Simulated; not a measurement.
**Pressure against volume in Tm2Te**

The cell was found from a structure generator's guess, not taken from experiment.

These are results of DFT PBE, scalar-relativistic, plane waves, PAW, and for the lanthanide a 4f-in-core norm-conserving potential, in the program, not measurements. Settings of the last relaxation (6-atom cell): 690 eV, 8×8×4 k points, Gaussian smearing of 0.10 eV, no spin polarisation.

```
Tm Te
1.0
     4.18122    0.00000    0.00000
     0.00000    4.18122    0.00000
     0.00000    0.00000   10.05568
Tm Te
4 2
Direct
  0.50000 0.00000 0.70777
  0.00000 0.50000 0.29223
  0.50000 0.00000 0.07501
  0.00000 0.50000 0.92499
  0.50000 0.00000 0.38164
  0.00000 0.50000 0.61836
```

The cell was set to several volumes, with shape and atoms relaxed at each where symmetry leaves them free. Pressure is positive in compression, and energies count from the lowest row. No row has a gap on its mesh.

| row | V (Å³/atom) | P (GPa) | ΔE (meV/atom) |
| --- | --- | --- | --- |
| 1 | 25.784 | 8.86 | 87.5 |
| 2 | 26.663 | ? | ? |
| 3 | 27.542 | 3.79 | 19.7 |
| 4 | 28.421 | 1.76 | 4.7 |
| 5 | 29.300 | 0.00 | 0.0 |
| 6 | 30.179 | -1.51 | 4.3 |
| 7 | 31.058 | -2.80 | 16.2 |

Question: Find B = −V·ΔP/ΔV from rows 4 and 6 and from rows 1 and 3, and from the two its slope B′ and its value B0 at zero pressure.

Answer: Rows 4 and 6 give −(28.421 + 30.179)/2 × (-1.51 − (1.76))/(30.179 − 28.421) = 54.5 GPa at a mean pressure of 0.12 GPa. Rows 1 and 3 give −(25.784 + 27.542)/2 × (3.79 − (8.86))/(27.542 − 25.784) = 76.9 GPa at a mean pressure of 6.32 GPa. So B′ = (76.9 − 54.5)/(6.32 − (0.12)) = 3.61 and B0 = 54.5 − 3.61 × (0.12) = 54.1 GPa. A third-order Birch–Murnaghan fit to all the energies gives B0 = 54.1 GPa and B′ = 3.8.

Question: Estimate the pressure and energy of row 2.

Answer: From row 5, V0 = 29.300 × (1 + (0.00)/54.1) = 29.300 Å³/atom. Murnaghan's form P = (B0/B′)·[(V0/V)^B′ − 1] gives (54.1/3.61) × [(29.300/26.663)^3.61 − 1] = 6.08 GPa; the computed pressure is 6.14 GPa, so the estimate is off by -0.06 GPa. The work of compression from row 3, with the mean of the two pressures, gives ΔE = 19.7 + (6.08 + 3.79)/2 × (27.542 − 26.663)/160.2 × 1000 = 46.8 meV/atom (1 eV/Å³ = 160.2 GPa); the computed value is 46.7 meV/atom.

These runs have no spin–orbit coupling, which can matter for Te. All volumes keep the k mesh of the relaxed cell. A later test with randomly moved atoms came back to the same energy, though modes that don't fit the test's cell weren't probed.

The lanthanide is trivalent by construction, without f bands, f moments or other valences.

Wall-clock times with 6 atoms in the input, where recorded: PBE cell relaxation (2 runs), 4.3 to 5.9 min each; PBE fixed-volume relaxation (6 runs), 5.6 to 6.8 min each. They ran on one thread of Intel Xeon at 2.5 GHz (Skylake/Cascade Lake). Launch command: `dft run input.yaml --threads 1 --pin off --max-ram 2816MiB --backend cpu --events-out ev --progress --plain --runs-dir out`. The times give a sense of scale, and aren't a controlled comparison. The hosts were shared, and the program was a development build.
